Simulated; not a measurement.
InGaP$_{2}$:
```
InGaP2
1.0
    2.02674     1.17014     6.64481
   -2.02674     1.17014     6.64481
    0.00000    -2.34027     6.64481
In Ga P
1 1 2
Cartesian
  0.00000   0.00000   9.95700
  0.00000   0.00000  19.93011
  0.00000   0.00000  17.55229
  0.00000   0.00000   7.38056
```

This is the PBE-relaxed structure. Tensor components refer to the Cartesian frame of this cell.

All from DFT-PBE with PAW potentials, unless another level is named. Estimate the highest zone-centre frequency (without LO–TO term).

339 cm^-1.

What about the Debye temperature from the elastic constants?

343 K.

What about the elastic constants (relaxed ions, GPa)?

C11 = 121, C12 = 38.9, C13 = 33.7, C14 = -10.7, C33 = 138, C44 = 34.4.

Space group R3m. The first step of the workflow began from a Materials Project structure, measured or hypothetical; the Crystallography Open Database copy checked does not list it. With In and Ga taken as one species the cell has the higher symmetry F-43m, so it may be an ordered model of a mixed-site phase. Its standing as an ambient phase is unchecked. Symmetry was held in the PBE relaxation; of distortions, only those at the zone centre were tested. Scalar-relativistic: spin–orbit coupling is off unless named, which matters more the heavier the elements.

Potentials: the later of the program's two PAW sets.
